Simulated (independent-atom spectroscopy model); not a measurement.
Calculated thin-foil intensities (RBEB ionisation, xraylib yields and rates) for an ideal detector. Only a fixed set of main lines is modelled (Kα, Kβ; from Sc Lℓ, Lη, Lα, Lβ1-4,6,15, Lγ1-3; from Gd Mα and Mβ, which are rough), and Siegbahn partners within 80 eV are merged at their weighted mean. Lines under 0.5 % are left out. Conditions: 100 keV beam, spectrum up to 20 keV.

**Question.** Every element of the compound shows at least one peak. Which elements are present, and in what ratio?

| energy (keV) | relative intensity |
| --- | --- |
| 1.204 | 4.5 |
| 1.245 | 1.7 |
| 1.379 | 100.0 |
| 1.419 | 42.7 |
| 1.482 | 2.1 |
| 1.490 | 5.9 |
| 1.542 | 0.78 |
| 1.694 | 51.4 |
| 1.752 | 22.0 |
| 1.773 | 40.4 |
| 1.823 | 3.0 |
| 1.834 | 12.7 |
| 7.387 | 0.96 |
| 8.391 | 20.6 |
| 9.525 | 1.4 |
| 9.672 | 9.1 |
| 9.819 | 1.7 |
| 9.960 | 3.6 |
| 11.208 | 63.2 |
| 11.285 | 1.7 |
| 11.646 | 0.78 |
| 12.494 | 9.5 |
| 12.652 | 0.52 |
| 13.375 | 25.9 |
| 14.958 | 4.0 |

In this model the signal per atom, relative to the largest, is 0.619 for the peak at 1.379, 0.636 for the peak at 1.694, 1.00 for the peak at 1.773.

**Answer.** Rb₂WSe₄. Assignments: 1.204 Se Lℓ, 1.245 Se Lη, 1.379 Se Lα1,2, 1.419 Se Lβ1, 1.482 Rb Lℓ, 1.490 Se Lβ3,4, 1.542 Rb Lη, 1.694 Rb Lα1,2, 1.752 Rb Lβ1, 1.773 W Mα1,2, 1.823 Rb Lβ3,4, 1.834 W Mβ, 7.387 W Lℓ, 8.391 W Lα1,2, 9.525 W Lβ4, 9.672 W Lβ1, 9.819 W Lβ3, 9.960 W Lβ2,15, 11.208 Se Kα1,2, 11.285 W Lγ1, 11.646 W Lγ2,3, 12.494 Se Kβ1,3, 12.652 Se Kβ2, 13.375 Rb Kα1,2, 14.958 Rb Kβ1,3. Intensity over signal per atom gives Se 100.0/0.619 ≈ 160, Rb 51.4/0.636 ≈ 81, W 40.4/1.00 ≈ 40, in the ratio 4 : 2 : 1.
